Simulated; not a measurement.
Input file of a DFT run on AcBi with the program:

```yaml
crystal:
  lattice:
    - [6.3894666597, 0.0, 0.0]
    - [0.0, 6.3894666597, 0.0]
    - [0.0, 0.0, 5.7183907443]
  atoms:
    - { symbol: Ac, position: [0.5, 0.0, 0.1577934143] }
    - { symbol: Ac, position: [0.0, 0.5, 0.8422065857] }
    - { symbol: Bi, position: [0.0, 0.0, 0.0] }
    - { symbol: Bi, position: [0.5, 0.5, 0.0] }
basis:
  ecutwfc: 600
  ecutrho_ratio: 5
kpoints:
  mp_grid: { grid: [4, 4, 4] }
hamiltonian:
  xc: pbesol
scf:
  occupations: { method: gaussian, width: 0.05 }
output:
  forces: true
  stress: true
  eigenvalues: true
relax:
  f_tol: 0.01
  max_steps: 40
  cell: { stress_tol: 0.1, fix: [volume] }
```

The structure was built from a prototype; whether the compound forms in it isn't claimed.

What the program printed, in part:

```
Pseudopotentials: kind: paw
Pseudopotential: Ac, paw, valence charge 21, recommended cutoff 590 eV (normal), Ac.paw
Pseudopotential: Bi, paw, valence charge 15, recommended cutoff 420 eV (normal), Bi.paw
Crystal: 4 atoms, lattice volume = 233.455 Å³
Basis set: ecut = 600 eV, 7811 PW (Γ), exchange–correlation on 120×120×108 points (8 copies of the dense FFT grid, shifted against one another)
Bands: 44, of which v1, the nominal top of the filled ones, is band 36 counted from 1 (35 counted from 0)
Symmetry: 16 space group operations
Space group: P4/nmm (ITA 129), of the structure as read, at distance tolerance 6.2e-5 Å
k-points: 18 of 64
Initial density: superposition of atomic densities (chi_scale 0.1, normalization cell, long waves kept (reshape's long-wave potential 0.00 eV rms))
Initial wavefunctions: pseudopotential atomic-orbital guess
Functional: x = pbesol(κ = 0.804, μ = 0.12346), c = pbesol(β = 0.046)
```

SCF trace (energy estimate counted from the last row; the run made several SCF loops, for ionic steps, more bands or searches for a lower state, numbered loop.iteration):
```
iteration   ΔE (eV)  density residual (eV)
      1.1    -1.764                 4.86e0
      1.2    -0.327                 1.09e0
      1.3    -0.014                1.41e-1
      1.4     0.005                7.03e-3
      1.5   2.2e-03                2.94e-4
      1.6   1.9e-03                2.06e-5
      1.7   1.7e-03                2.30e-6
      1.8   1.7e-03                1.18e-7
      1.9   1.7e-03                2.09e-8
      2.1  -2.4e-03                1.10e-2
      2.2   9.6e-05                1.69e-3
      2.3   2.9e-04                4.58e-5
      2.4   1.0e-04                4.76e-6
        …         …                      …
      4.1   1.1e-04                5.54e-9
      4.2  -1.0e-06                1.53e-9
      4.3     0.000               2.88e-10
      4.4     0.000               2.26e-11
```

```
SCF converged after 4 iterations
Free energy (F): -56201.875264 eV
E sigma→0 (E₀):  -56201.874562 eV
Entropy (-TS):   -0.001405 eV (-0.351 meV/atom)
Fermi energy:    6.821707 eV
--- Forces (eV/Å), atoms counted from 1 ---
  atom   1  Ac     0.00000000     0.00000000    -0.00007015
  atom   2  Ac     0.00000000     0.00000000     0.00007015
  atom   3  Bi     0.00000000     0.00000000     0.00000000
  atom   4  Bi     0.00000000     0.00000000     0.00000000
--- Stress (GPa, compression-positive) ---
       -2.048937       0.000000       0.000000
        0.000000      -2.048937       0.000000
        0.000000       0.000000      -2.060831
  P = ⅓ Tr σ = -2.0529 GPa (-20.529 kbar)
--- Band table (eV; the first three rows and the last of 18) ---
  k-point 0: bands = ["-68.7512", "-68.7512", "-68.7248", "-68.7248", "-68.7248", "-68.7248", "-68.6682", "-68.6682", "-68.6484", "-68.6484", "-29.5059", "-29.5020", "-14.9910", "-14.9884", "-14.9601", "-14.9590", "-14.9590", "-14.9548", "-14.9548", "-14.9527", "-14.9486", "-14.9300", "-9.2876", "-9.2370", "-9.1555", "-9.1555", "-9.0527", "-9.0527", "-3.4934", "-3.1896", "5.1641", "5.2062", "5.2062", "6.0644", "6.2530", "6.5189", "6.5189", "7.1372", "7.6899", "8.6238", "8.6238", "9.3488", "9.3488", "9.5230"]
  k-point 1: bands = ["-68.7512", "-68.7512", "-68.7248", "-68.7248", "-68.7248", "-68.7248", "-68.6682", "-68.6682", "-68.6484", "-68.6484", "-29.5058", "-29.5020", "-14.9911", "-14.9884", "-14.9599", "-14.9591", "-14.9591", "-14.9549", "-14.9549", "-14.9525", "-14.9486", "-14.9300", "-9.2925", "-9.2470", "-9.1527", "-9.1527", "-9.0540", "-9.0540", "-3.4707", "-3.1780", "4.7271", "5.1761", "5.1761", "5.7484", "6.4013", "6.4013", "7.0522", "7.2223", "8.1453", "8.5104", "8.5104", "9.3715", "9.6750", "9.6750"]
  k-point 2: bands = ["-68.7512", "-68.7512", "-68.7248", "-68.7248", "-68.7248", "-68.7248", "-68.6682", "-68.6682", "-68.6484", "-68.6484", "-29.5057", "-29.5020", "-14.9911", "-14.9884", "-14.9597", "-14.9592", "-14.9592", "-14.9549", "-14.9549", "-14.9523", "-14.9485", "-14.9300", "-9.2971", "-9.2573", "-9.1499", "-9.1499", "-9.0554", "-9.0554", "-3.4477", "-3.1663", "4.4386", "5.1468", "5.1468", "5.4898", "6.2926", "6.2926", "7.3225", "8.3909", "8.4605", "8.4605", "8.9238", "9.1196", "9.4814", "9.8762"]
  k-point 17: bands = ["-68.7512", "-68.7512", "-68.7248", "-68.7248", "-68.7248", "-68.7248", "-68.6682", "-68.6682", "-68.6484", "-68.6484", "-29.5033", "-29.5033", "-15.0062", "-15.0062", "-14.9617", "-14.9617", "-14.9540", "-14.9540", "-14.9522", "-14.9522", "-14.9378", "-14.9378", "-9.2791", "-9.2791", "-9.2637", "-9.2637", "-9.0071", "-9.0071", "-2.7736", "-2.7736", "3.8429", "3.8429", "5.2829", "5.2829", "5.4842", "5.4842", "7.6495", "7.6495", "8.7143", "8.7143", "9.0551", "9.0551", "9.1621", "9.1621"]
--- Relaxed structure (3 steps of the walk, 3 accepted, 1 SCFs on fresh bases) ---
  F+E_penalty+E_count = -56201.87526407 eV   max|allowed force component| = 7.015e-5 eV/Å   (the final SCF, on the basis selected at the relaxed cell)
  cell:  # Å, volume = 233.4549 Å³
    - [6.39342, 0.00000, 0.0]
    - [0.00000, 6.39342, 0.0]
    - [0.0, 0.0, 5.71131]
  atoms:
    - { symbol: Ac, position: [0.5, 0.0, 0.16316] }
    - { symbol: Ac, position: [0.00000, 0.5, 0.83684] }
    - { symbol: Bi, position: [0.00000, 0.00000, 0.00000] }
    - { symbol: Bi, position: [0.5, 0.5, 0.00000] }
```

In short (PBEsol): energy lowered by 0.4 meV/atom, pressure -2.1 GPa, gap on the mesh zero (metallic).

Total energies depend on the potentials used, so only differences within one code and one set of settings carry meaning.

Spin–orbit coupling, which matters for such heavy elements, is left out. The k-mesh is coarse, so small energy differences aren't converged.

Cost: the PBEsol fixed-volume relaxation behind this (4 atoms in its input) took 91 s of wall time on 4 threads (processor not recorded). The program was a development build.
